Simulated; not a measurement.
Starting cell, Ga₂O₃ (space group Cmcm):

```xyz
10
Lattice="1.3813 -4.5910 0.0000 1.3813 4.5910 0.0000 0.0000 0.0000 7.0524" Properties=species:S:1:pos:R:3 pbc="T T T"
Ga     1.3813     2.3082     1.7631
Ga     1.3813    -2.3082     5.2893
Ga     0.0000     0.0000     3.5262
Ga     0.0000     0.0000     0.0000
O      1.3813     1.2727     6.5300
O      1.3813    -1.2727     0.5223
O      1.3813    -1.2727     3.0039
O      1.3813     1.2727     4.0485
O      1.3813     3.6311     5.2893
O      1.3813    -3.6311     1.7631
```

The atoms are displaced by Q × the pattern below (from a DFPT mode at Γ, largest move 1; Q in Å), at fixed cell.

```json
[
 {"atom": "Ga3", "x": "0.807", "y": "0.000", "z": "0.000"},
 {"atom": "Ga4", "x": "-0.807", "y": "0.000", "z": "0.000"},
 {"atom": "O5", "x": "-1.000", "y": "0.000", "z": "0.000"},
 {"atom": "O6", "x": "-1.000", "y": "0.000", "z": "0.000"},
 {"atom": "O7", "x": "1.000", "y": "0.000", "z": "0.000"},
 {"atom": "O8", "x": "1.000", "y": "0.000", "z": "0.000"}
]
```

Atoms not listed stay in place.

Method: LDA (plane waves to 420 eV, PAW, scalar-relativistic). k mesh 12×12×5 (Γ-centred), fixed occupations. Ga2O3 was relaxed with its symmetry unable to fall. This structure of Ga2O3 comes from the Materials Project and wasn't matched to a measured cell, so whether it has been observed is unchecked; the measured ambient cells at hand have space group No. 12 or 33 or 167. The zero of ΔE is the undisplaced structure.

```csv
Q (Å),ΔE (meV/cell)
-0.275,19.0
-0.229,0.9
-0.183,-6.3
-0.138,-6.7
-0.092,-4.0
-0.046,-1.2
0.000,0.0
0.046,-1.2
0.092,-4.0
0.138,-6.7
0.183,-6.3
0.229,0.9
0.275,19.0
```

Question: Is this a single well or a double well?

Answer: A double well: the undisplaced structure is a maximum between two minima.

Question: By a smooth curve through the points, how far does the most displaced atom move to reach the deepest minimum?

Answer: 0.16 Å from zero.

Question: By a smooth curve, how deep is the well, measured from the undisplaced structure?

Answer: 7.1 meV/cell, cell held fixed.

Question: What harmonic wavenumber does the curvature at Q = 0 give?

Answer: About 45i cm⁻¹. By second differences, E″ = -1.15 eV/Å², M = Σ mᵢ|uᵢ|² = 154.8 u, ν̃ = 521.5·√(|E″|/M), imaginary since E″ < 0.

(For displaced atoms, the force is minus the slope of the energy, and its curvature is a force constant, which sets phonon frequencies.)
